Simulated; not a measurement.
Given:

YP:
```xyz
2
Lattice="0.0000 2.8351 2.8351 2.8351 0.0000 2.8351 2.8351 2.8351 0.0000" Properties=species:S:1:pos:R:3 pbc="T T T"
Y      0.0000     0.0000     0.0000
P      2.8351     2.8351     2.8351
```

This is the PBE-relaxed structure.

All from PBE in a plane-wave PAW code, unless another level is named. Estimate the electronic character.

metallic (no gap).

Give the density of states at the Fermi level.

0.10 states/eV per atom (mean over ±0.08 eV).

Next, the formation energy from the elements (no fitted shifts)?

-1.67 eV/atom.

Space group Fm-3m (rock salt). The workflow started from a Materials Project entry (that database holds measured and hypothetical structures alike); the Crystallography Open Database files this formula in space group No. 225, but the cells were not matched. Its standing as an ambient phase is unchecked. The cell was relaxed with PBE under the symmetry of its start; whether a distortion lowers the energy is not shown. No spin polarisation was allowed. The references are the lowest solids computed at this level, not always the standard phases. Spin–orbit coupling is left out wherever it is not named.

Potentials: the later of the program's two PAW sets.
